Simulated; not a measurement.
Question: Al2ZnTe4 in space group I-4 (No. 82; Al on 2d, Al on 2b, Zn on 2a, Te on 8g) is relaxed with PBE (plane waves, PAW). What lattice parameters of the conventional cell result?

Answer: a = 6.086 Å, c = 11.974 Å.

Question: Give the free coordinates with the occupied sites.

Answer: In one choice of origin and axes:

```
atom  site  symmetry       x       y       z
----  ----  --------  ------  ------  ------
Al      2d      -4..  0.5000  0.0000  0.2500
Al      2b      -4..  0.0000  0.0000  0.5000
Zn      2a      -4..  0.0000  0.0000  0.0000
Te      8g         1  0.2403  0.2648  0.1327
```

Question: Is it a metal or does it have a gap at this level?

Answer: A gap of 1.65 eV, direct.

The first step of the workflow began from a Materials Project structure, measured or hypothetical; the Crystallography Open Database files this formula in space group No. 82, but the cells were not matched. Whether it is the stable phase at ambient conditions was not checked. The cell was relaxed with PBE under the symmetry of its start; its stability against distortions is not shown here. Scalar-relativistic: spin–orbit coupling is off unless named, which matters more the heavier the elements.

Potentials: the later of the program's two PAW sets.
